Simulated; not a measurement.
Hf$_{2}$F$_{2}$N:
```yaml
crystal:
  lattice:
    - [3.26581, 0.00000, 0.00000]
    - [-1.63291, 2.82828, 0.00000]
    - [0.00000, 0.00000, 36.00000]
  atoms:
    - { symbol: F, position: [0.33333, 0.66667, 0.43097] }
    - { symbol: Hf, position: [0.66667, 0.33333, 0.46822] }
    - { symbol: N, position: [0.00000, 0.00000, 0.50000] }
    - { symbol: Hf, position: [0.33333, 0.66667, 0.53178] }
    - { symbol: F, position: [0.66667, 0.33333, 0.56903] }
```
Free-standing layer in the xy plane with vacuum along z and no interaction between images.

Relaxed with PBE.

### Question
Decompose the optical modes at Γ and say which are infrared and Raman allowed.

### Answer
Point group -3m: 2A1g + 2A2u + 2Eg + 2Eu. Infrared: A2u, Eu. Raman: A1g, Eg.

### Question
Assign frequencies (DFPT, plane-wave PAW PBE).

### Answer
Eg 122, A1g 173, Eg 222, Eu 224, A2u 379, A1g 391, A2u 475, Eu 617 cm⁻¹.

Space group P-3m1 (M2XT2 MXene (fcc sites)-type). The layer was typed in or built on a layer type; whether it exists free-standing was not checked. Symmetry was held in the PBE relaxation; its stability against distortions is not shown here. The workflow began spin-polarised and lost its moments. As this level gives no gap, phonon frequencies hold no LO–TO term and depend on the k-mesh and smearing (Fermi–Dirac, 0.1 eV here). Scalar-relativistic: spin–orbit coupling is off unless named, which matters more the heavier the elements.

Potentials: the later of the program's two PAW sets.
